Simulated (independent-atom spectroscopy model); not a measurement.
# X-ray fluorescence of Eu₅Ta₄O₁₅

Material: Eu₅Ta₄O₁₅, density 8.811 g/cm³ (from a DFT-relaxed cell). Calculated with the Sherman equation for a thick sample under monochromatic light: primary fluorescence only, ideal detector. Only a fixed set of main lines is modelled (Kα, Kβ; from Sc Lℓ, Lη, Lα, Lβ1-4,6,15, Lγ1-3; from Gd Mα and Mβ, which are rough), and Siegbahn partners within 80 eV are merged at their weighted mean. Lines under 1 keV or 0.3 % are left out.

Conditions: 30 keV photons, incidence 45°, take-off 45° from the surface.

| energy (keV) | assignment | relative intensity | depth (μm) |
| --- | --- | --- | --- |
| 1.709 | Ta Mα1,2 | 2.0 | 0.30 |
| 1.766 | Ta Mβ | 0.63 | 0.28 |
| 5.177 | Eu Lℓ | 1.3 | 2.2 |
| 5.817 | Eu Lη | 0.70 | 2.9 |
| 5.843 | Eu Lα1,2 | 41.0 | 2.9 |
| 6.438 | Eu Lβ4 | 8.3 | 3.6 |
| 6.457 | Eu Lβ1 | 33.2 | 3.7 |
| 6.571 | Eu Lβ3 | 12.5 | 3.8 |
| 6.617 | Eu Lβ6 | 0.52 | 3.9 |
| 6.844 | Eu Lβ2,15 | 10.0 | 4.2 |
| 7.173 | Ta Lℓ | 4.6 | 2.9 |
| 7.484 | Eu Lγ1 | 5.0 | 3.2 |
| 7.784 | Eu Lγ2,3 | 3.8 | 2.9 |
| 8.140 | Ta Lα1,2 | 100.0 | 2.9 |
| 8.428 | Ta Lη | 1.9 | 3.1 |
| 9.213 | Ta Lβ4 | 20.8 | 3.9 |
| 9.316 | Ta Lβ6 | 1.5 | 4.0 |
| 9.343 | Ta Lβ1 | 90.2 | 4.0 |
| 9.488 | Ta Lβ3 | 28.4 | 4.1 |
| 9.651 | Ta Lβ2,15 | 26.1 | 4.3 |
| 10.895 | Ta Lγ1 | 17.6 | 4.3 |
| 11.251 | Ta Lγ2,3 | 12.3 | 4.0 |

The depth is the 1/e sampling depth of each line in this geometry.

No peak is listed for O: its lines are not excited, lie outside the range or fall under the cut.
